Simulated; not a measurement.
**RbLaSn3 under compression: one row to predict**

The cell was found from a structure generator's guess, not taken from experiment.

Level of theory: DFT PBE, scalar-relativistic, plane waves, PAW. Plane waves to 420 eV, an 8×6×4 mesh through Γ for the 5-atom cell and 0.10 eV Gaussian smearing; no spin polarisation.

```xyz
5
Lattice="4.7072 0.0000 0.0000 0.0000 5.1989 0.0000 0.0000 0.0000 7.2863" Properties=species:S:1:pos:R:3 pbc="T T T"
Rb    0.0000    2.5994    3.6432
La    2.3536    2.5994    0.0000
Sn    2.3536    0.0000    5.2004
Sn    2.3536    0.0000    2.0859
Sn    0.0000    0.0000    0.0000
```

The cell was set to several volumes, with shape and atoms relaxed at each where symmetry leaves them free. Pressure is positive in compression, and energies count from the lowest row. No row has a gap on its mesh.

```tsv
row	V (Å³/atom)	P (GPa)	ΔE (meV/atom)
1	31.383	5.37	63.4
2	32.453	3.66	33.5
3	33.523	?	?
4	34.593	1.00	3.2
5	35.663	-0.01	0.0
6	36.732	-0.86	3.0
7	37.802	-1.56	11.2
8	39.229	-2.23	28.5
```

Problem. Find B = −V·ΔP/ΔV from rows 4 and 6 and from rows 1 and 2, and from the two its slope B′ and its value B0 at zero pressure.

Solution. Rows 4 and 6 give −(34.593 + 36.732)/2 × (-0.86 − (1.00))/(36.732 − 34.593) = 31.0 GPa at a mean pressure of 0.07 GPa. Rows 1 and 2 give −(31.383 + 32.453)/2 × (3.66 − (5.37))/(32.453 − 31.383) = 51.0 GPa at a mean pressure of 4.52 GPa. So B′ = (51.0 − 31.0)/(4.52 − (0.07)) = 4.49 and B0 = 31.0 − 4.49 × (0.07) = 30.7 GPa. A third-order Birch–Murnaghan fit to all the energies gives B0 = 30.8 GPa and B′ = 5.0.

Problem. Estimate the pressure and energy of row 3.

Solution. From row 5, V0 = 35.663 × (1 + (-0.01)/30.7) = 35.651 Å³/atom. Murnaghan's form P = (B0/B′)·[(V0/V)^B′ − 1] gives (30.7/4.49) × [(35.651/33.523)^4.49 − 1] = 2.18 GPa; the computed pressure is 2.23 GPa, so the estimate is off by -0.05 GPa. The work of compression from row 4, with the mean of the two pressures, gives ΔE = 3.2 + (2.18 + 1.00)/2 × (34.593 − 33.523)/160.2 × 1000 = 13.8 meV/atom (1 eV/Å³ = 160.2 GPa); the computed value is 13.9 meV/atom.

All volumes keep the k mesh of the relaxed cell. A later test with randomly moved atoms came back to the same energy, though modes that don't fit the test's cell weren't probed.

Cost: 9 of the runs behind this (inputs of 5 atoms; 1 unconverged or failed) lasted 2.7 to 7.9 min of wall time each (median 3.2 min), on one thread of Intel Xeon at 2.5 GHz (Skylake/Cascade Lake). Of these: PBE fixed-volume relaxation (7 runs), 2.7 to 4.5 min each; PBE cell relaxation, 7.1 min. Launch command: `dft run input.yaml --threads 1 --pin off --max-ram 2560MiB --backend cpu --events-out ev --progress --plain --runs-dir out`. Each time covers all that its run computed. The hosts were shared with other jobs. The program was a development build.
